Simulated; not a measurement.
## How far is this Cs₃Hg from the hull?

These are results of DFT PBE, scalar-relativistic, plane waves, PAW, not measurements. All cells share a 420 eV cutoff and Γ-centred k meshes spaced at most about 0.3 Å⁻¹ (about 0.25 or finer for metals, 2π included). No spin polarisation.

Formation energies are uncorrected and refer to the elements' standard structures at the same level. The references include crystalline Hg.

Temperature and zero-point effects are left out. Spin–orbit coupling, which can matter for Hg, is left out.

The competitors are the elements and 4 reference phases of this chemical system (from databases or known types: Cs5Hg19, CsHg, CsHg2, CsHg3), relaxed at the same level; some compounds that the Crystallography Open Database lists (Cs3Hg20) aren't among them, so the margin is a lower bound.

The candidate was reached from: random cell.

```
Cs Hg
1.0
    -4.48899    4.48899    4.48899
     4.48899   -4.48899    4.48899
     4.48899    4.48899   -4.48899
Cs Hg
3 1
Direct
  0.00000 0.50000 0.50000
  0.50000 0.00000 0.50000
  0.50000 0.50000 0.00000
  0.00000 0.00000 0.00000
```

**Question.** Is it stable, and against what?

**Answer.** Not stable. Its formation energy is 0.045 eV/atom. The lowest competing mixture at this composition is this:

| phase | space group | source | share of atoms | ΔE_f (eV/atom) |
| --- | --- | --- | --- | --- |
| Cs | - | element | 0.5000 | -0.0025 |
| CsHg | P-1 (No. 2) | Materials Project | 0.5000 | -0.248 |

The lowest database cell of Cs (-0.0025) lies slightly below the reference, hence the non-zero entry.

The mixture lies at -0.125 eV/atom, and the candidate lies at least 170 meV/atom above it (171 meV/atom from unrounded values). The candidate matches no cell in the subsets of the Crystallography Open Database and the Materials Project at hand. Whether it is a true minimum wasn't tested by phonons.
